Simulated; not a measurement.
Input:

MgSe:
```
MgSe
1.0
    4.22023     0.00000     0.00000
   -2.11012     3.65483     0.00000
    0.00000     0.00000     6.78239
Mg Se
2 2
Direct
  0.66667   0.33333   0.49758
  0.33333   0.66667   0.99758
  0.66667   0.33333   0.87742
  0.33333   0.66667   0.37742
```

This is the PBEsol-relaxed structure.

Task: All from PBEsol in a plane-wave PAW code, unless another level is named. Give the hole effective mass.

Result: 0.18, 3.0, 3.0 mₑ (principal values).

Task: Predict the band gap.

Result: 2.52 eV (direct).

Task: Predict the HSE06 gap on the PBEsol cell.

Result: 3.64 eV.

Space group P6_3mc (wurtzite). The workflow started from a Materials Project entry (that database holds measured and hypothetical structures alike); the Crystallography Open Database copy checked does not list it. COD files the formula under space group No. 225. Its standing as an ambient phase is unchecked. The PBEsol relaxation kept the symmetry of its start; whether a distortion lowers the energy is not shown. Spin–orbit coupling is left out wherever it is not named.

Potentials: the earlier of the program's two PAW sets. The files were generated under PBE; for other functionals the program regenerates the frozen cores, and for LDA and PBEsol the local potential too.
